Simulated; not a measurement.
MoS₂ under strain — electric field gradients

The cell is a structure deposited in the COD, relaxed with PBE at fixed cell and then changed (z compressed by 3 %, ions relaxed).

```cif
data_structure
_symmetry_space_group_name_H-M 'P 1'
_symmetry_Int_Tables_number 1
_cell_length_a 3.1400
_cell_length_b 3.1400
_cell_length_c 12.1541
_cell_angle_alpha 90.000
_cell_angle_beta 90.000
_cell_angle_gamma 120.000
_cell_volume 103.78
loop_
_atom_site_label
_atom_site_type_symbol
_atom_site_fract_x
_atom_site_fract_y
_atom_site_fract_z
_atom_site_occupancy
Mo1 Mo 0.33333 0.66667 0.25000 1
Mo2 Mo 0.66667 0.33333 0.75000 1
S3 S 0.33333 0.66667 0.62089 1
S4 S 0.66667 0.33333 0.12089 1
S5 S 0.33333 0.66667 0.87911 1
S6 S 0.66667 0.33333 0.37911 1
```

Atoms are numbered from 1 in the order listed; like atoms form one site, named after its first atom.

The numbers come from a DFT calculation (PBE, plane waves and PAW, scalar-relativistic, collinear spin, 420 eV cutoff, Γ-centred 16×16×4 k-points, Fermi–Dirac smearing 0.02 eV). Start moments as typed (μB): 2 on each Mo, none on the rest.

V_zz is the principal component of the electric field gradient with the largest magnitude, η = (V_xx − V_yy)/V_zz and C_Q = eQV_zz/h.

⁹⁵Mo: I = 5/2, Q = -22.00 mb; ³³S: I = 3/2, Q = -69.40 mb. Nuclear quadrupole moments: year-2017 set (Pyykkö).

Task: Give the quadrupolar parameters of the distinct sites.

Result: 

```csv
site,atoms (order as listed),first shell,V_zz (10²¹ V/m²),η,C_Q (MHz)
Mo,"1, 2",6 S at 2.40 Å,-7.32,0.00,3.90
S,"3, 4, 5, 6",3 Mo at 2.40 Å,-5.08,0.00,8.53
```

An axis of threefold or higher order runs through Mo and S, so V_zz lies along it and η is zero.

Without spin–orbit coupling (the program notes it for Mo) the gradients can shift by some per cent, and by up to a factor of two, as the program warns. The start moments die out, and the run ends without spin.

Cost: the run behind this (6 atoms in its input) took 33 s of wall time on one thread of AMD EPYC 9R45 (Zen 5), with a peak memory of 0.88 GiB. The command was `dft run input.yaml --threads 1 --pin off --max-ram 3072MiB --backend cpu --events-out ev --progress --plain --runs-dir out`. The host was shared, so the time is rough. The program was a development build.
